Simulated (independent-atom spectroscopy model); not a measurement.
Calculated thin-foil intensities (RBEB ionisation, xraylib yields and rates) for an ideal detector. Only a fixed set of main lines is modelled (Kα, Kβ; from Sc Lℓ, Lη, Lα, Lβ1-4,6,15, Lγ1-3; from Gd Mα and Mβ, which are rough), and Siegbahn partners within 80 eV are merged at their weighted mean. Lines under 0.5 % are left out. Conditions: 120 keV beam, spectrum up to 40 keV.

**Question.** Every element of the compound shows at least one peak. Which elements are present, and in what ratio?

```
energy (keV)  relative intensity
       1.204                 3.9
       1.245                 1.5
       1.379                87.1
       1.419                37.2
       1.490                 5.1
       2.195               100.0
       2.281                53.2
       3.795                 1.4
       4.285                37.8
       4.620                16.8
       4.690                 6.7
       4.935                 5.8
       5.281                 2.6
       5.549                 1.5
       8.722                 3.0
       9.899                 5.9
       9.989                51.9
      10.647                0.54
      11.208                58.2
      11.481                0.72
      11.561                 2.6
      11.824                20.1
      11.923                10.9
      11.992                 2.9
      12.494                 8.7
      13.830                 4.0
      14.158                0.66
      14.262                0.81
      30.625                 2.2
      30.973                 4.1
      34.964                 1.2
```

In this model the signal per atom, relative to the largest, is 0.653 for the peak at 1.379, 1.00 for the peak at 2.195, 0.568 for the peak at 4.285.

**Answer.** Cs₂Hg₃Se₄. Assignments: 1.204 Se Lℓ, 1.245 Se Lη, 1.379 Se Lα1,2, 1.419 Se Lβ1, 1.490 Se Lβ3,4, 2.195 Hg Mα1,2, 2.281 Hg Mβ, 3.795 Cs Lℓ, 4.285 Cs Lα1,2, 4.620 Cs Lβ1, 4.690 Cs Lβ3,4, 4.935 Cs Lβ2,15, 5.281 Cs Lγ1, 5.549 Cs Lγ2,3, 8.722 Hg Lℓ, 9.899 Hg Lα2, 9.989 Hg Lα1, 10.647 Hg Lη, 11.208 Se Kα1,2, 11.481 Hg Lβ6, 11.561 Hg Lβ4, 11.824 Hg Lβ1, 11.923 Hg Lβ2,15, 11.992 Hg Lβ3, 12.494 Se Kβ1,3, 13.830 Hg Lγ1, 14.158 Hg Lγ2, 14.262 Hg Lγ3, 30.625 Cs Kα2, 30.973 Cs Kα1, 34.964 Cs Kβ1,3. Intensity over signal per atom gives Se 87.1/0.653 ≈ 130, Hg 100.0/1.00 ≈ 100, Cs 37.8/0.568 ≈ 67, in the ratio 4 : 3 : 2.
